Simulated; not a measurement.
Ca$_{3}$SnO:
```xyz
5
Lattice="4.8439 0.0000 0.0000 0.0000 4.8439 0.0000 0.0000 0.0000 4.8439" Properties=species:S:1:pos:R:3 pbc="T T T"
Ca     0.0000     2.4220     2.4220
Ca     2.4220     0.0000     2.4220
Ca     2.4220     2.4220     0.0000
Sn     0.0000     0.0000     0.0000
O      2.4220     2.4220     2.4220
```

Relaxed with PBE. Special points in fractions of this cell's reciprocal vectors: Γ (0.000, 0.000, 0.000); X (0.000, 0.500, 0.000); M (0.500, 0.500, 0.000); R (0.500, 0.500, 0.500).

Q: List the band energies nearest the Fermi level at these points for DFT-PBE with PAW potentials.

A: In eV from the Fermi level; about four levels below and three above (degenerate sets whole), none deeper than 8.9 eV; points with the same levels are listed once.

```tsv
k	below	above
Γ	-4.08 -4.08 -4.08 -0.05 -0.05	0.04 0.04 0.04
X	-4.18 -4.18 -3.22 -0.87 -0.87	1.02 1.24 2.30
M	-4.30 -2.26 -2.26 -0.98	1.43 2.01 2.01
R	-5.23 -5.23 -5.23 -1.63 -1.63 -1.63	0.97 0.97 0.97
```

Space group Pm-3m (anti-perovskite). The workflow started from an entry of the Crystallography Open Database (COD). Its standing as an ambient phase is unchecked. The PBE relaxation kept the symmetry of its start; its stability against distortions is not shown here. The Fermi level of a semimetal is unsure by some 0.05 eV on such meshes. Scalar-relativistic: spin–orbit coupling is off unless named, which matters more the heavier the elements.

Potentials: the later of the program's two PAW sets.
